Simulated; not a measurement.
ZrSe2 (CdI2 type, P-3m1) under volume change, LDA (plane waves, PAW), shape and atoms relaxed at each volume.

| V (Å³/atom) | E − E(relaxed) (meV/atom) | P (GPa) |
|---|---|---|
| 21.316 | 28.5 | 4.95 |
| 22.019 | 11.5 | 2.88 |
| 22.721 | 2.6 | 1.25 |
| 23.424 | 0.0 | 0.00 |
| 24.127 | 1.9 | -0.81 |
| 24.830 | ___ | ___ |
| 25.532 | ___ | ___ |

Some entries are withheld; supply them.


- 25.532, E − E(relaxed) (meV/atom): 13.5
- 25.532, P (GPa): -1.67
- 24.830, E − E(relaxed) (meV/atom): 6.8
- 24.830, P (GPa): -1.37

What does a third-order Birch–Murnaghan fit give for V₀, B₀ and B′?

V₀ = 23.45 Å³/atom, B₀ = 32.6 GPa, B′ = 10.6.

The cell was relaxed with LDA under the symmetry of its start. The run is not spin-polarised. A crystal of weakly bound layers computed without a dispersion correction: the cell and the soft elastic constants depend strongly on that.

Potentials: the later of the program's two PAW sets.
